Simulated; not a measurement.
Values for one crystal, relaxed and computed with an electronic-structure code at the PBEsol level (PAW); other levels are named.

| Property | Result |
|---|---|
| Volume per atom | 13.02 Å³ |
| Electronic character | metallic (no gap) |
| Formation energy from the elements (no fitted shifts) | -64 kJ/mol of atoms |
| Density of states at the Fermi level | 0.47 states/eV per atom (mean over ±0.08 eV) |

Question: Which of these materials gives this?
(A) TiB2, P6/mmm (Ti on 1a, B on 2d)
(B) LaB6, Pm-3m (La on 1a, B on 6f)
(C) YbAs, rock salt
(D) EuB2Rh3, P6/mmm (Eu on 1a, Rh on 3g, B on 2c)

Answer: D, EuB2Rh3, P6/mmm (Eu on 1a, Rh on 3g, B on 2c)

The workflow started from an entry of the Crystallography Open Database (COD). Whether it is the stable phase at ambient conditions was not checked. The PBEsol relaxation kept the symmetry of its start; its stability against distortions is not shown here. Magnetic state: ferromagnetic, the only order run, not a proven ground state. The 4f shell is in the valence, and the state reached may lie above the lowest one. No Hubbard U is applied. The references are the lowest solids computed at this level, not always the standard phases. Spin–orbit coupling is left out wherever it is not named.

Potentials: the later of the program's two PAW sets.
